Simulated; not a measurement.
A starting guess for Yb:

```yaml
crystal:
  lattice:
    - [0.00000, 2.74500, 2.74500]
    - [2.74500, 0.00000, 2.74500]
    - [2.74500, 2.74500, 0.00000]
  atoms:
    - { symbol: Yb, position: [0.00000, 0.00000, 0.00000], spin: 1.0 }
```

### Question
What pressure does PBEsol in a plane-wave PAW code find here?

### Answer
-3.4 GPa.

### Question
Cell and atoms are relaxed under the start's symmetry. What changes?

### Answer
The volume shrinks by 21.3 % and the energy changes by -111 meV/atom; space group Fm-3m. Structure at the end of this first relaxation, on a coarse k-mesh:
```yaml
crystal:
  lattice:
    - [0.00000, 2.53462, 2.53462]
    - [2.53462, 0.00000, 2.53462]
    - [2.53462, 2.53462, 0.00000]
  atoms:
    - { symbol: Yb, position: [0.00000, 0.00000, 0.00000] }
```

The PBEsol relaxation kept the symmetry of its start. The workflow began spin-polarised and lost its moments. The 4f shell is in the valence. No Hubbard U is applied. Scalar-relativistic: spin–orbit coupling is off unless named, which matters more the heavier the elements.

Potentials: the earlier of the program's two PAW sets. The files were generated under PBE; for other functionals the program regenerates the frozen cores, and for LDA and PBEsol the local potential too.
